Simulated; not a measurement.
A starting guess for Ag:

```
CELL_PARAMETERS angstrom
      0.00000     2.04500     2.04500
      2.04500     0.00000     2.04500
      2.04500     2.04500     0.00000
ATOMIC_POSITIONS crystal
  Ag 0.00000 0.00000 0.00000
```

Problem. What pressure does PBE (plane waves, PAW) find here?

Solution. 4.3 GPa.

Problem. Cell and atoms are relaxed under the start's symmetry. What changes?

Solution. The volume grows by 4.3 % and the energy changes by -9 meV/atom; space group Fm-3m. Structure at the end of this first relaxation, on a 14×14×14 k-mesh:
```
CELL_PARAMETERS angstrom
      0.00000     2.07401     2.07401
      2.07401     0.00000     2.07401
      2.07401     2.07401     0.00000
ATOMIC_POSITIONS crystal
  Ag 0.00000 0.00000 0.00000
```

The PBE relaxation kept the symmetry of its start. No spin polarisation was allowed.

Potentials: the later of the program's two PAW sets.
